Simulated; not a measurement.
An input:

Input:
```yaml
crystal:
  lattice:
    - [4.3661999489, 0.0, 0.0]
    - [-2.1830999745, 3.7812400738, 0.0]
    - [0.0, 0.0, 4.9536]
  atoms:
    - { symbol: Se, position: [0.2254, 0.0, 0.8333333333] }
    - { symbol: Se, position: [0.0, 0.2254, 0.1666666667] }
    - { symbol: Se, position: [0.7746, 0.7746, 0.5] }
kpoints:
  mp_grid: { grid: [6, 6, 5] }
hamiltonian:
  xc: r2scan
  pseudopotentials: { paw: { folder: ./paw }, kind: paw }
scf:
  occupations: { method: gaussian, width: 0.05 }
relax:
  f_tol: 0.02
  max_steps: 150
  cell: {}
output: { eigenvalues: true }
```

Question: How many symmetry operations and irreducible k-points will the run report?

Answer: 6 operations, 27 of 180 k-points.

Question: With a cutoff of 500 eV, how many plane waves at Γ?

Answer: 2017.

It took very roughly 90 core-seconds on shared server cores.

Space group P3_121 (trigonal Se type). The cell was relaxed with r²SCAN under the symmetry of its start. A crystal of weakly bound chains computed without a dispersion correction: the cell and the soft elastic constants depend strongly on that.

Potentials: the earlier of the program's two PAW sets. The files were generated under PBE; for other functionals the program regenerates the frozen cores, and for LDA and PBEsol the local potential too.

The program is a plane-wave DFT code.
